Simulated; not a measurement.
All numbers below come from an electronic-structure code, DFT PBE, scalar-relativistic, plane waves, PAW. Settings: cutoff 420 eV, Γ-centred meshes no coarser than 0.19 Å⁻¹ for metals and 0.3 Å⁻¹ for insulators (2π included), Gaussian smearing.

Temperature and zero-point effects are left out. The comparison covers the computed candidates alone. The k mesh leaves about 4 meV/atom of noise in metals. No run is spin-polarised.

Which of these relaxed structures of NaRh is the lowest in energy?
A.

```cif
data_structure
_symmetry_space_group_name_H-M 'Pnma'
_symmetry_Int_Tables_number 62
_cell_length_a 10.8480
_cell_length_b 2.7430
_cell_length_c 5.2792
_cell_angle_alpha 90.000
_cell_angle_beta 90.000
_cell_angle_gamma 90.000
_cell_volume 157.09
loop_
_atom_site_label
_atom_site_type_symbol
_atom_site_symmetry_multiplicity
_atom_site_Wyckoff_symbol
_atom_site_fract_x
_atom_site_fract_y
_atom_site_fract_z
_atom_site_occupancy
Na1 Na 4 c 0.13895 0.25000 0.07362 1
Rh1 Rh 4 c 0.90964 0.25000 0.43239 1
```

B.

```cif
data_structure
_symmetry_space_group_name_H-M 'R-3m:H'
_symmetry_Int_Tables_number 166
_cell_length_a 2.7635
_cell_length_b 2.7635
_cell_length_c 15.0344
_cell_angle_alpha 90.000
_cell_angle_beta 90.000
_cell_angle_gamma 120.000
_cell_volume 99.44
loop_
_atom_site_label
_atom_site_type_symbol
_atom_site_symmetry_multiplicity
_atom_site_Wyckoff_symbol
_atom_site_fract_x
_atom_site_fract_y
_atom_site_fract_z
_atom_site_occupancy
Na1 Na 3 a 0.00000 0.00000 0.00000 1
Rh1 Rh 3 b 0.66667 0.33333 0.83333 1
```

B. The R-3m (No. 166) one; the other lies 139 meV/atom higher.

Run times: 4 of the runs behind this (PBE cell relaxation) took 10 s to 6 min of wall time each, on one thread of Arm Neoverse V1 or Intel Xeon Platinum 8488C (Sapphire Rapids), where recorded. Launch command of the longest: `dft run input.yaml --threads 1 --pin off --max-ram 2560MiB --backend cpu --events-out ev --progress --plain --runs-dir out`. Some hosts were shared, and the program was a development build.
